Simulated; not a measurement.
Input:

GaSb:
```
CELL_PARAMETERS angstrom
      4.34510     0.00000     0.00000
     -2.17255     3.76297     0.00000
      0.00000     0.00000     9.41361
ATOMIC_POSITIONS crystal
  Ga 0.00000 0.49965 0.66667
  Ga 0.50035 0.50035 0.00000
  Ga 0.49965 0.00000 0.33333
  Sb 0.00000 0.49976 0.16667
  Sb 0.50024 0.50024 0.50000
  Sb 0.49976 0.00000 0.83333
```

This is the PBEsol-relaxed structure.

Problem. All from the unnamed program at the PBEsol level (PAW), unless another level is named. Give the electronic character.

Solution. metallic (no gap).

Problem. Give the density of states at the Fermi level.

Solution. 0.04 states/eV per atom (mean over ±0.08 eV).

Problem. And the formation energy from the elements (no fitted shifts)?

Solution. -0.009 eV/atom.

Space group P6_422. The start of the workflow was typed in or built on a structure type; neither database checked (COD, Materials Project) lists it. It is not the phase usual at ambient conditions (space group No. 216). The cell was relaxed with PBEsol under the symmetry of its start; whether a distortion lowers the energy is not shown. A small band overlap can be real or an error of a semilocal functional. The references are the lowest solids computed at this level, not always the standard phases. Spin–orbit coupling is left out wherever it is not named.

Potentials: the earlier of the program's two PAW sets. The files were generated under PBE; for other functionals the program regenerates the frozen cores, and for LDA and PBEsol the local potential too.
